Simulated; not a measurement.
MgAl₃N₃O in space group Pm (No. 6; Pearson symbol mP8) under volume change, r²SCAN in a plane-wave PAW code, shape and atoms relaxed at each volume.

```tsv
V (Å³/atom)	E − E(relaxed) (meV/atom)	P (GPa)	gap on the k-mesh (eV)
9.892	55.4	19.58	3.06
10.219	23.3	12.07	2.85
10.545	…	…	…
10.871	0.0	0.00	2.48
11.197	5.0	-4.80	2.32
11.523	…	…	…
11.849	40.9	-12.45	2.03
```

Question: Some entries are withheld; supply them.

Answer: 
- 11.523, E − E(relaxed) (meV/atom): 19.1
- 11.523, P (GPa): -8.93
- 11.523, gap on the k-mesh (eV): 2.17
- 10.545, E − E(relaxed) (meV/atom): 5.5
- 10.545, P (GPa): 5.59
- 10.545, gap on the k-mesh (eV): 2.65

Question: What does a third-order Birch–Murnaghan fit give for V₀, B₀ and B′?

Answer: V₀ = 10.87 Å³/atom, B₀ = 172 GPa, B′ = 4.0.

Question: How does the gap respond to pressure near equilibrium?

Answer: dE_g/d ln V ≈ -5.6 eV, so dE_g/dP = −(dE_g/d ln V)/B₀ ≈ 33 meV/GPa (for the gap sampled on this mesh).

The start of the workflow was typed in or built on a structure type; neither database checked (COD, Materials Project) lists it. Its standing as an ambient phase is unchecked. The cell was relaxed with r²SCAN under the symmetry of its start; whether a distortion lowers the energy is not shown.

Potentials: the earlier of the program's two PAW sets. The files were generated under PBE; for other functionals the program regenerates the frozen cores, and for LDA and PBEsol the local potential too.
